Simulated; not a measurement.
Q: MgI$_{2}$ (CdI2 type, space group No. 164) is relaxed with the unnamed program at the PBE+D3(BJ) level (PAW). What lattice parameters of the conventional cell result?

A: a = 4.124 Å, c = 6.832 Å.

Q: Give the free coordinates with the occupied sites.

A: In one choice of origin and axes:

| atom | site | symmetry | x | y | z |
|---|---|---|---|---|---|
| Mg | 1a | -3m. | 0.0000 | 0.0000 | 0.0000 |
| I | 2d | 3m. | 0.3333 | 0.6667 | 0.2455 |

Q: Is it a metal or does it have a gap at this level?

A: A gap of 3.50 eV, indirect.

Space group P-3m1 (CdI2 type). Symmetry was held in the PBE+D3(BJ) relaxation; phonons on a q-mesh show no instability. Spin–orbit coupling is left out wherever it is not named.

Potentials: the later of the program's two PAW sets.
